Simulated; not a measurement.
From formation energies to a reaction energy: InAg

All numbers below come from an electronic-structure code, DFT PBE, scalar-relativistic, plane waves, PAW. Settings: cutoff 420 eV, Γ-centred meshes spaced at most about 0.3 Å⁻¹, and about 0.25 Å⁻¹ or finer for metals (2π included), Gaussian smearing. No spin polarisation.

Energies over the elements count from the elements' standard structures at the same level, with no fitted energy shifts.

All energies are static (0 K, no zero-point motion).

A trial structure of InAg (reached from: CuBr type (F-43m); relaxed: space group F-43m (No. 216), a = 6.395 Å) has a formation energy of 0.378 eV/atom. At its composition the lowest mixture among the elements and 5 reference phases computed alike (others may be missing) consists of these:

| phase | source | ΔE_f (eV/atom) |
| --- | --- | --- |
| In2Ag (I4/mcm) | Materials Project | -0.040 |
| In4Ag9 (P-43m) | Materials Project | -0.053 |

Task: Write the balanced decomposition and find its energy per atom, per formula unit and per mole of formula units.

Result: Balancing In and Ag gives 14 InAg → 5 In2Ag + In4Ag9. The left side holds 28 atoms, and the products take 15/28 (In2Ag) and 13/28 (In4Ag9) of them. The mixture therefore lies at 15/28 × (-0.040) + 13/28 × (-0.053) = -0.046 eV/atom. The reaction energy is -0.046 − (0.378) = -0.424 eV/atom. Times 2 atoms that is -0.848 eV per InAg, and times 96.485 it is -82 kJ per mole of InAg. Decomposition is downhill, so the trial structure is unstable against this mixture.
